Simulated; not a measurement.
Data:

MgCoGe:
```cif
data_Co2Ge2Mg2
_chemical_formula_sum 'Mg2 Co2 Ge2'
_space_group_name_H-M_alt 'P 1'
_space_group_IT_number 1
_cell_length_a 3.85593
_cell_length_b 3.85593
_cell_length_c 6.11823
_cell_angle_alpha 90.000
_cell_angle_beta 90.000
_cell_angle_gamma 90.000
loop_
_space_group_symop_operation_xyz
  'x, y, z'
loop_
_atom_site_label
_atom_site_type_symbol
_atom_site_fract_x
_atom_site_fract_y
_atom_site_fract_z
_atom_site_occupancy
Mg1 Mg 0.00000 0.50000 0.31858 1
Mg2 Mg 0.50000 0.00000 0.68142 1
Co1 Co 0.00000 0.00000 0.00000 1
Co2 Co 0.50000 0.50000 0.00000 1
Ge1 Ge 0.00000 0.50000 0.77566 1
Ge2 Ge 0.50000 0.00000 0.22434 1
```

This is the r²SCAN-relaxed structure.

All from DFT-r²SCAN with PAW potentials, unless another level is named. Predict the electronic character.

metallic (no gap).

Next, the density of states at the Fermi level?

0.44 states/eV per atom (mean over ±0.08 eV).

And the formation energy from the elements (no fitted shifts)?

-0.21 eV/atom.

Space group P4/nmm. The first step of the workflow began from a Materials Project structure, measured or hypothetical; the Crystallography Open Database copy checked does not list it. Its standing as an ambient phase is unchecked. Symmetry was held in the r²SCAN relaxation; whether a distortion lowers the energy is not shown. The run is not spin-polarised. The references are the lowest solids computed at this level, not always the standard phases. Scalar-relativistic: spin–orbit coupling is off unless named, which matters more the heavier the elements.

Potentials: the later of the program's two PAW sets.
